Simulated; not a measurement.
IrO2:
```
IrO2
1.0
    4.48691     0.00000     0.00000
    0.00000     4.48691     0.00000
    0.00000     0.00000     3.16222
Ir O
2 4
Direct
  0.00000   0.00000   0.00000
  0.50000   0.50000   0.50000
  0.30871   0.30871   0.00000
  0.80871   0.19129   0.50000
  0.19129   0.80871   0.50000
  0.69129   0.69129   0.00000
```

Relaxed with r²SCAN.

Q: Decompose the optical modes at the zone centre into irreducible representations, and say which are infrared and Raman allowed.

A: Point group 4/mmm: Γ_opt = A1g + A2g + A2u + B1g + 2B1u + B2g + Eg + 3Eu. Infrared: A2u, Eu. Raman: A1g, B1g, B2g, Eg.

Q: Assign frequencies (DFPT, r²SCAN in a plane-wave PAW code).

A: B1g 176, B1u 182, Eu 236, A2g 378, Eu 390, Eg 569, A2u 690, B1u 708, B2g 730, Eu 742, A1g 753 cm⁻¹.

Subscripts of B labels follow the axes of the standard setting.

Space group P4_2/mnm (rutile). The cell was relaxed with r²SCAN under the symmetry of its start; of distortions, only those at the zone centre were tested. The run is not spin-polarised. The volume moved by -15 % from the start of the relaxation. As this level gives no gap, phonon frequencies hold no LO–TO term and depend on the k-mesh and smearing (Fermi–Dirac, 0.1 eV here). Scalar-relativistic: spin–orbit coupling is off unless named, which matters more the heavier the elements.

Potentials: the later of the program's two PAW sets.
